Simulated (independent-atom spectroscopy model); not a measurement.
# Rb₁₂Sn₂As₆O: ion backscattering

Material: Rb₁₂Sn₂As₆O, density 3.771 g/cm³ (from a DFT-relaxed cell). Calculated for a thin film: kinematic factor at the mean atomic weight, Rutherford cross section in the laboratory frame with L'Ecuyer screening, area = atoms × cross section. Energy loss, isotope splitting and nuclear resonances are left out, resolution is ideal, and atoms about as light as the ion give no peak.

Conditions: 1.5 MeV ⁴He ions, scattering angle 165°.

```
energy (keV)  assignment  relative intensity  kinematic factor  cross section (b/sr)
         549           O                0.35            0.3659                 0.134
        1216          As                39.8            0.8104                  2.56
        1248          Rb               100.0            0.8317                  3.22
        1314          Sn                30.4            0.8758                  5.87
```
